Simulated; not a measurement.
TeO2:
```
TeO2
1.0
    4.84360     0.00000     0.00000
    0.00000     4.84605     0.00000
    0.00000     0.00000     7.70383
Te O
4 8
Direct
  0.72004   0.47011   0.62500
  0.77996   0.52989   0.12500
  0.27996   0.97011   0.87500
  0.22004   0.02989   0.37500
  0.11093   0.26185   0.19098
  0.38907   0.73815   0.69098
  0.88907   0.76185   0.30902
  0.61093   0.23815   0.80902
  0.98794   0.13871   0.55902
  0.51206   0.86129   0.05902
  0.01206   0.63871   0.94098
  0.48794   0.36129   0.44098
```

Relaxed with r²SCAN. Special points in fractions of this cell's reciprocal vectors: Γ (0.000, 0.000, 0.000); X (0.500, 0.000, 0.000); S (0.500, 0.500, 0.000); Y (0.000, 0.500, 0.000); Z (0.000, 0.000, 0.500); U (0.500, 0.000, 0.500); R (0.500, 0.500, 0.500); T (0.000, 0.500, 0.500).

Q: List the band energies nearest the valence-band maximum at these points for r²SCAN with spin–orbit coupling in a plane-wave PAW code.

A: In eV from the valence-band maximum; about four levels below and three above (degenerate sets whole), none deeper than 8.9 eV; points with the same levels are listed once.

```json
[
 {"k": "Γ", "below": "-0.90 -0.90 -0.24 -0.24", "above": "3.59 3.59 4.56 4.56"},
 {"k": "X", "below": "-0.15 -0.15 -0.14 -0.14", "above": "3.54 3.54 4.02 4.02"},
 {"k": "S", "below": "-0.40 -0.40 -0.40 -0.40", "above": "3.95 3.95 3.95 3.95"},
 {"k": "Z", "below": "-0.43 -0.43 -0.41 -0.41", "above": "4.13 4.13 4.35 4.35"},
 {"k": "U", "below": "-0.43 -0.43 -0.43 -0.43", "above": "3.97 3.97 3.97 3.97"},
 {"k": "R", "below": "-0.78 -0.78 -0.77 -0.77 -0.77 -0.77 -0.76 -0.76", "above": "4.13 4.13 4.62 4.62 4.62 4.62"},
 {"k": "T", "below": "-0.42 -0.42 -0.42 -0.42", "above": "3.97 3.97 3.97 3.97"}
]
```

Space group P4_12_12. The first step of the workflow began from a Materials Project structure, measured or hypothetical; the Crystallography Open Database files this formula in space group No. 92, but the cells were not matched. Its standing as an ambient phase is unchecked. Symmetry was held in the r²SCAN relaxation; its stability against distortions is not shown here. Point labels and valley counts follow the cell and symmetry of the run, lower than the named group.

Potentials: the later of the program's two PAW sets.
